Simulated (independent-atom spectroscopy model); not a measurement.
# Ion backscattering of SrLa₃Cu₄O₁₀

Material: SrLa₃Cu₄O₁₀, density 6.701 g/cm³ (from a DFT-relaxed cell). Calculated for a thin film: kinematic factor at the mean atomic weight, Rutherford cross section in the laboratory frame with L'Ecuyer screening, area = atoms × cross section. Energy loss, isotope splitting and nuclear resonances are left out, resolution is ideal, and atoms about as light as the ion give no peak.

Input settings:

```yaml
task: "rbs"
elements: ["Sr", "La", "Cu", "O"]
counts: [1, 3, 4, 10]
density: 6.701   # g/cm^3
ion: "Li"
ion_energy: 3.0   # MeV
scattering_angle: 150   # deg
```

Conditions: 3 MeV ⁷Li ions, scattering angle 150°.

```tsv
energy (keV)	assignment	relative intensity	kinematic factor	cross section (b/sr)
515	O	4.6	0.1716	0.0653
1983	Cu	34.2	0.6611	1.22
2224	Sr	14.8	0.7412	2.11
2484	La	100.0	0.8281	4.76
```
